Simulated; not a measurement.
Values for one crystal, relaxed and computed with r²SCAN (plane waves, PAW); other levels are named.

| Property | Result |
|---|---|
| Volume per atom | 14.00 Å³ |
| Electronic character | metallic (no gap) |
| Pressure derivative B′ | 4.4 |
| Density of states at the Fermi level | 1.2 states/eV per atom (mean over ±0.08 eV) |
| Bulk modulus (Birch–Murnaghan fit) | 225 GPa |
| Formation energy from the elements (no fitted shifts) | 0.95 eV/atom |

Task: Which of these materials gives this?
A) AlCo, CsCl type
B) TaCo3, Cu3Au type
C) CoMo, rock salt
D) TaMo, Cmmm (Ta on 2c, Mo on 2a)

Result: C, CoMo, rock salt

Space group Fm-3m (rock salt). The start of the workflow was typed in or built on a structure type; neither database checked (COD, Materials Project) lists it. Its standing as an ambient phase is unchecked. Symmetry was held in the r²SCAN relaxation; whether a distortion lowers the energy is not shown. Magnetic state: ferromagnetic, the only order run, not a proven ground state. Its formation energy is positive at this level, so the cell may be metastable or incomplete. Other orbital occupations within this spin state were not tried. The references are the lowest solids computed at this level, not always the standard phases. Spin–orbit coupling is left out wherever it is not named.

Potentials: the later of the program's two PAW sets.
